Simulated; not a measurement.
Rb₂ZnI₄, in the lowest of the structures calculated here: P2₁/m (No. 11), mP14; a = 7.794 Å, b = 8.215 Å, c = 10.353 Å, α = 90.00°, β = 109.37°, γ = 90.00°; Rb 2e (0.699, 0.250, 0.040); Rb 2e (0.212, 0.750, 0.418); Zn 2e (0.297, 0.250, 0.213); I 2e (0.127, 0.250, 0.947); I 2e (0.082, 0.250, 0.360); I 4f (0.486, 0.003, 0.725). These are r2SCAN (plane waves to 500 eV, PAW, scalar-relativistic) values and carry that method's errors. Element references, the lowest calculated here: Zn (P6₃/mmc), Rb (I4/mmm, not the ambient form), I (Cmce).

Total energies (eV/atom, σ → 0; comparable only within this code, potentials and settings):

```json
[
 {"phase": "Rb2ZnI4 (P2₁/m)", "E (eV/atom)": "-5714.716"},
 {"phase": "Zn (P6₃/mmc)", "E (eV/atom)": "-3325.669"},
 {"phase": "Rb (I4/mmm)", "E (eV/atom)": "-3277.996"},
 {"phase": "I (Cmce)", "E (eV/atom)": "-7528.023"}
]
```

Problem. What is the formation energy of this P2₁/m form of Rb2ZnI4 from the elements?

Solution. E_f = -5714.716 − [2 × (-3277.996) + 1 × (-3325.669) + 4 × (-7528.023)] / 7 = -1.32 eV/atom (-9.3 eV per formula unit).

Static energies, no anion corrections, no zero-point energy. Values are rounded to 0.01 eV/atom. Spin-orbit coupling is missing from these energies, which matters for elements this heavy. The compounds carry no spin polarisation.
